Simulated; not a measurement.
**How much do the gradients of Y3Mg2TiS8 depend on the method?**

Cell: a computed structure from the Materials Project (it need not be an observed phase).

```cif
data_Y3Mg2TiS8
_symmetry_space_group_name_H-M 'R-3m:H'
_symmetry_Int_Tables_number 166
_cell_length_a 7.8171
_cell_length_b 7.8171
_cell_length_c 18.7442
_cell_angle_alpha 90.000
_cell_angle_beta 90.000
_cell_angle_gamma 120.000
loop_
_atom_site_label
_atom_site_type_symbol
_atom_site_symmetry_multiplicity
_atom_site_Wyckoff_symbol
_atom_site_fract_x
_atom_site_fract_y
_atom_site_fract_z
Y Y 9 e 0.6667 0.8333 0.3333
Mg Mg 6 c 0.0000 0.0000 0.8754
Ti Ti 3 b 0.0000 0.0000 0.5000
S7 S 18 h 0.6898 0.8449 0.5781
S9 S 6 c 0.0000 0.0000 0.2543
```

One atom of each set is listed; the run and its k-mesh use a cell of 14 atoms with edges of 7.71, 7.71, 7.71 Å.

First run. Method: Kohn–Sham DFT, PBE, plane waves and PAW, scalar-relativistic, collinear spin, 420 eV cutoff, Γ-centred 5×5×5 k-points, Fermi–Dirac smearing 0.02 eV. Start moments as typed (μB): 1 on each Ti, none on the rest.

```csv
site,V_zz (10²¹ V/m²),η,m (μB)
Y,1.73,0.96,0.01
Mg,0.19,0.00,0.01
Ti,-4.57,0.00,0.73
S7,3.85,0.42,0.00
S9,2.58,0.00,0.00
```

Second run. The same atoms and settings, except that the functional is r2SCAN, the cutoff is 500 eV and the Fermi–Dirac smearing is 0.05 eV.

Problem. Given the first result, estimate the second.

Solution. 

| site | V_zz | η | change of V_zz | m (μB) |
| --- | --- | --- | --- | --- |
| Y | 1.88 | 0.76 | +0.15 | 0.00 |
| Mg | 0.18 | 0.00 | -0.01 | 0.01 |
| Ti | -6.54 | 0.00 | -1.97 | 0.81 |
| S7 | 3.69 | 0.39 | -0.16 | -0.01 |
| S9 | 2.29 | 0.00 | -0.29 | 0.00 |

The largest change of V_zz is on Ti, from -4.57 to -6.54. In per cent, |V_zz| changes by +43 on Ti, -11 to -4 on S (all sites that start above 2). Where |V_zz| stays above 0.1, η moves most on Y, from 0.96 to 0.76. The first run finds no gap above 0.1 eV, the second does.

Without spin–orbit coupling (the program notes it for Y) the gradients can shift by some per cent, and by up to a factor of two, as the program warns. All moments are parallel here, as the start or the cell imposes; many such compounds order antiparallel, where fields and spin densities carried over to other atoms largely cancel.
For the first run: The run finds no gap above 0.1 eV (a metal, or nearly one), so the gradients can move by 10 % or more with the k-mesh. Semilocal functionals can leave a metal where correlation in the d or f shell opens a gap in the real compound, and that would change the values at and beside Ti. The magnetic order is the one that the run reached from its start moments, not necessarily the measured one (the real compound may not order at all).
For the second run: The program didn't check the stability of this electronic state in full, so a lower one may lie near. With a gap of 0.5 eV on this mesh, small gradients can still move by 0.1 × 10²¹ V/m² or more as the k-mesh gets denser. The magnetic order is the one that the run reached from its start moments, not necessarily the measured one.

Of two timed runs behind this (inputs of 14 atoms), the shorter took 2.4 min of wall time and the longer 5.5 min, on one thread of Arm Neoverse V1. Launch command: `dft run input.yaml --threads 1 --pin off --max-ram 3072MiB --backend cpu --events-out ev --progress --plain --runs-dir out`. The hosts were shared, so the times are rough. The program was a development build.
